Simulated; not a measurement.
An input:

Input:
```yaml
crystal:
  lattice:
    - [0.0, 1.9901403519, 1.9901403519]
    - [1.9901403519, 0.0, 1.9901403519]
    - [1.9901403519, 1.9901403519, 0.0]
  atoms:
    - { symbol: Al, position: [0.0, 0.0, 0.0] }
kpoints:
  mp_grid: { grid: [18, 18, 18] }
basis: { xc_grid: 2 }
hamiltonian:
  xc: lda
  pseudopotentials: { kind: paw }
scf:
  occupations: { method: gaussian, width: 0.1 }
relax:
  f_tol: 0.002
  max_steps: 60
  cell: { stress_tol: 0.015 }
output: { eigenvalues: true }
```

**Question.** How many symmetry operations and irreducible k-points will the run report?

**Answer.** 48 operations, 195 of 5832 k-points.

**Question.** With a cutoff of 420 eV, how many plane waves at Γ?

**Answer.** 331.

It took roughly 7 core-seconds on shared server cores.

Space group Fm-3m (fcc (Cu type)). The cell was relaxed with LDA under the symmetry of its start.

Potentials: the later of the program's two PAW sets.

The program is a plane-wave DFT code.
